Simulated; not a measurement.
A starting guess for TaN in the rocksalt structure, a metastable phase (the stable form is hexagonal):

```xyz
2
Lattice="0.0000 2.1163 2.1163 2.1163 0.0000 2.1163 2.1163 2.1163 0.0000" Properties=species:S:1:pos:R:3 pbc="T T T"
N      0.0000     0.0000     0.0000
Ta     2.1163     2.1163     2.1163
```

Question: What pressure does the unnamed program at the PBE level (PAW) find here?

Answer: 55.8 GPa.

Question: Cell and atoms are relaxed under the start's symmetry. What changes?

Answer: The volume grows by 13.6 % and the energy changes by -200 meV/atom; space group Fm-3m. Structure at the end of this first relaxation, on a coarse k-mesh:
```xyz
2
Lattice="0.0000 2.2082 2.2082 2.2082 0.0000 2.2082 2.2082 2.2082 0.0000" Properties=species:S:1:pos:R:3 pbc="T T T"
N      0.0000     0.0000     0.0000
Ta     2.2082     2.2082     2.2082
```

Symmetry was held in the PBE relaxation. No spin polarisation was allowed. Scalar-relativistic: spin–orbit coupling is off unless named, which matters more the heavier the elements.

Potentials: the later of the program's two PAW sets.
